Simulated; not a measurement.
# Is this Al2Ni3 stable against decomposition?

Method: DFT PBE, scalar-relativistic, plane waves, PAW. Settings: cutoff 420 eV, Γ-centred meshes spaced at most about 0.3 Å⁻¹, and about 0.25 Å⁻¹ or finer for metals (2π included), Gaussian smearing. No spin polarisation.

Energies over the elements count from the elements' standard structures at the same level, with no fitted energy shifts.

Temperature and zero-point effects are left out. A magnetic state wasn't ruled out in cells without spin, among them Al2Ni3 Imm2.

The competitors are the elements and 7 reference phases of this chemical system (from databases or known types: Al3Ni, Al3Ni2, Al3Ni5, Al4Ni3, AlNi, AlNi2, AlNi3), relaxed at the same level; other known phases may be missing.

The candidate was reached from: a relaxed cell, shaken at random and relaxed again.

```yaml
crystal:
  lattice:
    - [-1.92980, 2.45390, 3.37511]
    - [1.92980, -2.45390, 3.37511]
    - [1.92980, 2.45390, -3.37511]
  atoms:
    - { symbol: Al, position: [0.30708, 0.80708, 0.50000] }
    - { symbol: Al, position: [0.92134, 0.42134, 0.50000] }
    - { symbol: Ni, position: [0.88799, 0.12451, 0.76348] }
    - { symbol: Ni, position: [0.36103, 0.12451, 0.23652] }
    - { symbol: Ni, position: [0.52279, 0.52279, 0.00000] }
```

Q: Where does it stand against these competitors?

A: Not stable. Its formation energy is -0.386 eV/atom. The lowest competing mixture at this composition is this:

```tsv
phase	space group	source	share of atoms	ΔE_f (eV/atom)
Al3Ni5	Cmmm (No. 65)	Materials Project	0.8000	-0.562
AlNi	P4/mmm (No. 123)	Materials Project	0.2000	-0.653
```

The mixture lies at -0.580 eV/atom, and the candidate lies 194 meV/atom above it. The candidate matches no cell in the subsets of the Crystallography Open Database and the Materials Project at hand. It is metastable at best. Whether it is a true minimum wasn't tested by phonons.
